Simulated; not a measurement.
Given:

AlZr₄S₈:
```xyz
13
Lattice="7.0676 0.0000 0.0000 -3.5338 6.1207 0.0000 0.0000 0.0000 5.8521" Properties=species:S:1:pos:R:3 pbc="T T T"
S      1.7703     1.0221     4.2522
S      0.0000     4.0805     4.3549
S      5.2972     1.0221     4.2522
S      3.5338     4.0765     4.2522
Zr     0.0000     0.0000     0.0000
Zr    -1.7669     3.0603     0.0000
Zr     3.5338     0.0000     0.0000
Zr     1.7669     3.0603     0.0000
S      0.0000     2.0442     1.5999
S     -1.7634     5.0986     1.5999
S      3.5338     2.0402     1.4972
S      1.7634     5.0986     1.5999
Al     0.0000     0.0000     2.9260
```

This is the PBE+D3(BJ)-relaxed structure.

**Question.** All from plane-wave PAW PBE+D3(BJ), unless another level is named. Predict the electronic character.

**Answer.** metallic (no gap).

**Question.** Next, the formation energy from the elements (no fitted shifts)?

**Answer.** -1.53 eV/atom.

**Question.** What about the density of states at the Fermi level?

**Answer.** 0.40 states/eV per atom (mean over ±0.08 eV).

**Question.** What about the gap with spin–orbit coupling?

**Answer.** none (metallic).

Space group P-3m1. A made-up cell: these elements were put on the sites of a structure type; neither database checked (COD, Materials Project) lists it. Whether it is the stable phase at ambient conditions was not checked. The cell was relaxed with PBE+D3(BJ) under the symmetry of its start; its stability against distortions is not shown here. The run is not spin-polarised. With an odd number of electrons in the cell and no spin polarisation, the count alone makes it a metal. The references are the lowest solids computed at this level, not always the standard phases. Spin–orbit coupling is left out wherever it is not named.

Potentials: the later of the program's two PAW sets.
